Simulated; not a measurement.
Input file for the unnamed code:

Unnamed-code input:
```yaml
crystal:
  lattice:
    - [4.8065962999, 0.0, 0.0]
    - [-2.4032981499, 4.1626345014, 0.0]
    - [0.0, 0.0, 6.5941133715]
  atoms:
    - { symbol: Ta, position: [0.0, 0.5, 0.1666666667] }
    - { symbol: Ta, position: [0.5, 0.0, 0.5] }
    - { symbol: Ta, position: [0.5, 0.5, 0.8333333333] }
    - { symbol: Si, position: [0.8411033746, 0.6822067492, 0.5] }
    - { symbol: Si, position: [0.1588966254, 0.8411033746, 0.8333333333] }
    - { symbol: Si, position: [0.3177932508, 0.1588966254, 0.1666666667] }
    - { symbol: Si, position: [0.1588966254, 0.3177932508, 0.5] }
    - { symbol: Si, position: [0.8411033746, 0.1588966254, 0.8333333333] }
    - { symbol: Si, position: [0.6822067492, 0.8411033746, 0.1666666667] }
kpoints:
  mp_grid: { grid: [10, 10, 6] }
basis: { xc_grid: 2 }
hamiltonian:
  xc: pbe
  pseudopotentials: { kind: paw }
scf:
  occupations: { method: gaussian, width: 0.05 }
relax:
  f_tol: 0.01
  max_steps: 60
  cell: { stress_tol: 0.015 }
output: { eigenvalues: true }
```

Output (shortened):

```
Relaxation: its limit of steps is 60 (relax.max_steps)
Pseudopotentials: kind: paw
Pseudopotential: Ta, paw, valence charge 13
Pseudopotential: Si, paw, valence charge 4
Functional definition: PBE
Crystal: 9 atoms, lattice volume = 131.936 Å³
Basis set: ecut = 420 eV, 2543 PW (Γ), exchange–correlation on 72×72×90 points (8 copies of the dense FFT grid, shifted against one another)
Bands: 41, of which v1, the nominal top of the filled ones, is band 32 counted from 1 (31 counted from 0)
Symmetry: 12 space group operations
Space group: P6222 (ITA 180), of the structure as read, at distance tolerance 5.1e-5 Å
k-points: 56 of 600 (time reversal used)
Initial wavefunctions: pseudopotential atomic-orbital guess
Eigensolver: davidson
Functional: x = pbe(κ = 0.804, μ = 0.2195149727645171), c = pbe(β = 0.06672455060314922)
all-band conjugate gradients solve this SCF's bands
SCF 1 converged in 6 iterations: F = -33615.925445 eV  dr2 = 8.11e-9
relax step   1: F+E_penalty+E_count = -33615.92544507 eV  Δ(F+E_penalty+E_count) = +0.000e0 eV  max|allowed force component| = 1.580e-2 eV/Å  Δτ_max = 0.0000 Å  P = +0.019 GPa  Ω = 131.936 Å³  (6 SCF iters, dr2 threshold 1.00e-7 eV, accepted)
density extrapolation: transplant  |δρ|_rms = 3.199e-2 e/Å³  SAD shift = 3.964e-4 e/Å³
Crystal: 9 atoms, lattice volume = 131.980 Å³
Initial density: handed on by an earlier stage of this run
Initial wavefunctions: those handed on with the density
SCF 2 converged in 4 iterations: F = -33615.925482 eV  dr2 = 4.25e-9
relax step   2: F+E_penalty+E_count = -33615.92548245 eV  Δ(F+E_penalty+E_count) = -3.738e-5 eV  max|allowed force component| = 2.727e-3 eV/Å  Δτ_max = 0.0013 Å  P = -0.048 GPa  Ω = 131.980 Å³  energy of the carried Pulay correction = -1.277e-5 eV  (4 SCF …
density extrapolation: transplant  |δρ|_rms = 3.199e-2 e/Å³  SAD shift = 1.771e-4 e/Å³
Crystal: 9 atoms, lattice volume = 131.946 Å³
SCF 3 converged in 3 iterations: F = -33615.925499 eV  dr2 = 6.22e-9
relax step   3: F+E_penalty+E_count = -33615.92549936 eV  Δ(F+E_penalty+E_count) = -1.691e-5 eV  max|allowed force component| = 1.210e-5 eV/Å  Δτ_max = 0.0002 Å  P = +0.001 GPa  Ω = 131.946 Å³  energy of the carried Pulay correction = -2.912e-6 eV  (3 SCF …
Crystal: 9 atoms, lattice volume = 131.946 Å³
Initial wavefunctions: pseudopotential atomic-orbital guess (no wavefunctions were taken with the density)
SCF 4 converged in 4 iterations: F = -33615.925500 eV  dr2 = 4.26e-12
relax step   4: F+E_penalty+E_count = -33615.92550001 eV  Δ(F+E_penalty+E_count) = -6.515e-7 eV  max|allowed force component| = 2.185e-5 eV/Å  Δτ_max = 0.0000 Å  P = +0.001 GPa  Ω = 131.946 Å³  stress off target by 5.59e-3 GPa  SCF on the basis re-selected at …
SCF converged after 4 iterations
Stability not checked: this state was not tested for a lower state beside it, because too few of the mixer's solves of this state at the end of the SCF gave a …
Free energy (F): -33615.925500 eV
Harris-Foulkes:  -33615.925500 eV  (|F-HF|=0.00e0)
Internal energy: -33615.922365 eV  (E = F + TS)
E sigma→0 (E₀):  -33615.923932 eV
Entropy (-TS):   -0.003135 eV (-0.348 meV/atom)
Fermi energy:    14.999592 eV
--- Per-component energies (eV) ---
  E_band       = -269.276139
  E_kinetic    = 1359.072492
  E_local      = -2359.373286  (includes V_loc(G=0)·N_el)
  E_nonlocal   = 195.547392
  E_hartree    = 899.329922
  E_xc         = -997.193152
  E_vxc        = -907.198249  (∫ρ·V_xc dr)
  E_paw        = -28267.283360  (= ΣΔE_a)
  E_vpaw       = -355.984870  (= ΣTr[D̂ρ^β])
  E_aug_tail   = 0.000511  (compensation charges beyond the density's cutoff)
  E_ewald      = -4446.022884
  E_smearing   = -0.003135  (= −TS)
  E_closure    = 0.000000  (closes the sum)
  Σ components = -33615.925500   (vs F -33615.925500, Δ=0.00e0)
--- Forces (eV/Å), atoms counted from 1 ---
  atom   1  Ta     0.00000000     0.00000000     0.00000000
  atom   2  Ta     0.00000000     0.00000000     0.00000000
  atom   3  Ta     0.00000000     0.00000000     0.00000000
  atom   4  Si     0.00000000     0.00002185     0.00000000
  atom   5  Si    -0.00001892     0.00001092     0.00000000
  atom   6  Si    -0.00001892    -0.00001092     0.00000000
  atom   7  Si     0.00000000    -0.00002185     0.00000000
  atom   8  Si     0.00001892    -0.00001092     0.00000000
  atom   9  Si     0.00001892     0.00001092     0.00000000
  max |Σ_I F_I| component: 1.13e-16 eV/Å
--- Stress (GPa, compression-positive) ---
        0.004279       0.000000       0.000000
        0.000000       0.004279       0.000000
        0.000000       0.000000      -0.005587
  P = ⅓ Tr σ = 0.0010 GPa (0.010 kbar)
  The stress holds the Pulay correction. Without it, at fixed plane waves, as pw.x and ABINIT print it: P = -0.0451 GPa
  The stress includes an estimate of the error left by incomplete SCF convergence (largest component 0.0000 GPa).
--- Band table (eV; the first three rows and the last of 56) ---
  k-point 0: bands = ["-52.7146", "-52.7002", "-52.7002", "-19.3920", "-19.3859", "-19.3859", "-19.3230", "-19.3230", "-19.2316", "-19.2280", "-19.2277", "-19.2277", "1.6870", "4.9776", "4.9776", "8.4976", "9.0066", "9.0066", "9.2004", "9.2004", "10.1765", …
  k-point 1: bands = ["-52.7140", "-52.7034", "-52.6977", "-19.4106", "-19.3875", "-19.3546", "-19.3258", "-19.3254", "-19.2405", "-19.2383", "-19.2298", "-19.2125", "1.7948", "4.1067", "5.8467", "8.5890", "8.7375", "9.1037", "9.3248", "9.5600", "10.1426", …
  k-point 2: bands = ["-52.7123", "-52.7067", "-52.6961", "-19.4263", "-19.3747", "-19.3380", "-19.3282", "-19.3199", "-19.2574", "-19.2446", "-19.2348", "-19.2012", "2.1128", "3.3034", "6.6298", "8.5603", "8.8505", "9.2165", "9.2249", "9.6325", "10.0439", …
  k-point 55: bands = ["-52.7097", "-52.7035", "-52.7017", "-19.4293", "-19.4023", "-19.4013", "-19.3107", "-19.2968", "-19.2535", "-19.2254", "-19.2241", "-19.2053", "4.4578", "4.4990", "5.1824", "6.0096", "6.1269", "7.2088", "9.7731", "9.8404", "10.4495", …
  band table: 41 of 41 bands, residual norms ≤ 1.0e-3 eV
--- Relaxed structure (3 steps of the walk, 3 accepted, 1 SCFs on fresh bases) ---
  F+E_penalty+E_count = -33615.92550001 eV   max|allowed force component| = 2.185e-5 eV/Å   (the final SCF, on the basis selected at the relaxed cell)
to start a new deck from the relaxed geometry:
  cell:  # Å, volume = 131.9458 Å³
    - [4.806515072541387, -2.886709856094297e-11, 0.0]
    - [-2.4032575362456945, 4.16256415650808, 0.0]
    - [0.0, 0.0, 6.594842555020552]
  atoms:
    - { symbol: Ta, position: [2.7755575615628914e-17, 0.5, 0.1666666666666667] }
    - { symbol: Ta, position: [0.5, 0.0, 0.5] }
    - { symbol: Ta, position: [0.49999999999999994, 0.4999999999999999, 0.8333333333333335] }
    - { symbol: Si, position: [0.8412401279230828, 0.6824802558461656, 0.5] }
    - { symbol: Si, position: [0.15875987207691716, 0.8412401279230827, 0.8333333333333335] }
    - { symbol: Si, position: [0.3175197441538343, 0.15875987207691714, 0.1666666666666667] }
    - { symbol: Si, position: [0.15875987207691714, 0.31751974415383427, 0.5] }
    - { symbol: Si, position: [0.8412401279230828, 0.15875987207691714, 0.8333333333333335] }
    - { symbol: Si, position: [0.6824802558461658, 0.8412401279230829, 0.1666666666666667] }
```

Cost: about 2.3 core-minutes (a rough figure) on shared cores.

Space group P6_222. Symmetry was held in the PBE relaxation. The run is not spin-polarised. Scalar-relativistic: spin–orbit coupling is off unless named, which matters more the heavier the elements.

Potentials: the later of the program's two PAW sets.

The unnamed code is a plane-wave DFT program.
